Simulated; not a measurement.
**Formation energy of PaB in the rocksalt structure**

Computed with an electronic-structure code (plane waves, PAW, 500 eV cutoff): r²SCAN, scalar-relativistic, collinear spin, 12×12×12 k-mesh, Gaussian smearing of 0.05 eV. The datasets are the program's generated set soft_2.

The start was a prototype's sites filled with these elements, not a measured cell.

The structure is cubic, space group Fm-3m (No. 225). The conventional cell has a = 5.249 Å, b = 5.249 Å, c = 5.249 Å, α = 90.00°, β = 90.00°, γ = 90.00°. Around Pa (site symmetry m-3m) lie 6 B at 2.62 Å. B (site symmetry m-3m) has 6 Pa at 2.62 Å as nearest neighbours. (Shells end 15 % past the nearest neighbour.)

The elements were computed in their standard states with the same datasets, cutoff and functional (metals past bismuth relaxed, though not below 94.5 % of their measured volumes, the rest of the way estimated from pressure and bulk modulus). Total energies depend on the potentials used, so only differences within one code and one set of settings carry meaning.

Energy of the relaxed cell (2 atoms, smearing extrapolated to zero): -13814.210 eV. Elements, in eV/atom: Pa -13657.573, B -156.554.

Task: What is the formation energy?

Result: [-13814.210 − (1 × -13657.573 + 1 × -156.554)] / 2 = -0.04 eV/atom, or -4 kJ per mole of atoms.

The value is for 0 K, without zero-point energy. A negative value shows stability against the elements alone, not against other compounds or structures.

These numbers lack spin–orbit coupling. The run wasn't fully tested for a lower electronic state.

Cost: 6 of the runs behind this (r2SCAN single point; inputs of 2 atoms) took 12 to 26 s of wall time each (median 14 s), on 2 threads (processor not recorded). The program was a development build.
